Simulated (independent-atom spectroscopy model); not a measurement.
**X-ray reflectivity of WSe₂ / GaAs**

Calculated: specular X-ray reflectivity by Parratt recursion with Névot-Croce roughness and Henke factors; no beam divergence or background; θ is the grazing angle of incidence, not 2θ. Photon energy 6930.3 eV; layers from the top.

```
layer  density (g/cm³)  thickness (nm)  roughness of its top (nm)
 WSe₂             8.56            3.77                       0.41
 GaAs             5.32       substrate                       0.31
```

```csv
θ (°),log₁₀ R
0.1,-0.02
0.15,-0.02
0.2,-0.04
0.25,-0.05
0.3,-0.07
0.35,-0.14
0.4,-0.58
0.45,-0.83
0.5,-1.02
0.55,-1.19
0.6,-1.33
0.65,-1.47
0.7,-1.61
0.75,-1.74
0.8,-1.88
0.85,-2.01
0.9,-2.15
0.95,-2.29
1,-2.44
1.05,-2.59
1.1,-2.75
1.15,-2.91
1.2,-3.09
1.25,-3.26
1.3,-3.44
1.35,-3.61
1.4,-3.75
1.45,-3.86
1.5,-3.91
1.55,-3.92
1.6,-3.91
1.65,-3.89
1.7,-3.87
1.75,-3.86
1.8,-3.86
1.85,-3.87
1.9,-3.89
1.95,-3.92
2,-3.96
2.05,-4.00
2.1,-4.06
2.15,-4.13
2.2,-4.20
2.25,-4.29
2.3,-4.39
2.35,-4.50
2.4,-4.62
2.45,-4.75
2.5,-4.90
2.55,-5.07
2.6,-5.25
2.65,-5.44
2.7,-5.63
2.75,-5.78
2.8,-5.85
2.85,-5.83
2.9,-5.76
2.95,-5.68
3,-5.61
3.05,-5.56
```

The reflectivity stays below one half from 0.4° on. Away from its ends the grid shows 2 minima deeper than 0.02 in log₁₀ R, and log₁₀ R is -5.6 at 3.05°.
